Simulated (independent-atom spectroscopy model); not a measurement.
# X-ray reflectivity of GaP / Au / AlN / V / Si

Calculated: specular X-ray reflectivity by Parratt recursion with Névot-Croce roughness and Henke factors; no beam divergence or background; θ is the grazing angle of incidence, not 2θ. Photon energy 10000 eV; layers from the top.

| layer | density (g/cm³) | thickness (nm) | roughness of its top (nm) |
| --- | --- | --- | --- |
| GaP | 3.86 | 25.5 | 0.46 |
| Au | 17.86 | 19.5 | 0.19 |
| AlN | 3.08 | 9.21 | 0.93 |
| V | 5.86 | 5.09 | 0.8 |
| Si | 2.33 | substrate | 0.22 |

| θ (°) | log₁₀ R |
| --- | --- |
| 0.06 | 0.00 |
| 0.07 | -0.01 |
| 0.08 | -0.01 |
| 0.09 | -0.01 |
| 0.1 | -0.01 |
| 0.11 | -0.01 |
| 0.12 | -0.01 |
| 0.13 | -0.01 |
| 0.14 | -0.01 |
| 0.15 | -0.02 |
| 0.16 | -0.02 |
| 0.17 | -0.02 |
| 0.18 | -0.03 |
| 0.19 | -0.03 |
| 0.2 | -0.04 |
| 0.21 | -0.05 |
| 0.22 | -0.08 |
| 0.23 | -0.16 |
| 0.24 | -0.34 |
| 0.25 | -0.29 |
| 0.26 | -0.15 |
| 0.27 | -0.10 |
| 0.28 | -0.10 |
| 0.29 | -0.11 |
| 0.3 | -0.14 |
| 0.31 | -0.17 |
| 0.32 | -0.20 |
| 0.33 | -0.19 |
| 0.34 | -0.17 |
| 0.35 | -0.15 |
| 0.36 | -0.14 |
| 0.37 | -0.15 |
| 0.38 | -0.17 |
| 0.39 | -0.20 |
| 0.4 | -0.25 |
| 0.41 | -0.32 |
| 0.42 | -0.39 |
| 0.43 | -0.47 |
| 0.44 | -0.58 |
| 0.45 | -0.73 |
| 0.46 | -0.90 |
| 0.47 | -1.00 |
| 0.48 | -0.97 |
| 0.49 | -0.92 |
| 0.5 | -0.92 |
| 0.51 | -1.00 |
| 0.52 | -1.15 |
| 0.53 | -1.35 |
| 0.54 | -1.59 |
| 0.55 | -1.90 |
| 0.56 | -2.27 |
| 0.57 | -2.10 |
| 0.58 | -1.69 |
| 0.59 | -1.44 |
| 0.6 | -1.34 |
| 0.61 | -1.34 |
| 0.62 | -1.43 |
| 0.63 | -1.59 |
| 0.64 | -1.81 |
| 0.65 | -2.06 |

The reflectivity stays below one half from 0.41° on. Away from its ends the grid shows 4 minima deeper than 0.02 in log₁₀ R, and log₁₀ R is -2.1 at 0.65°.
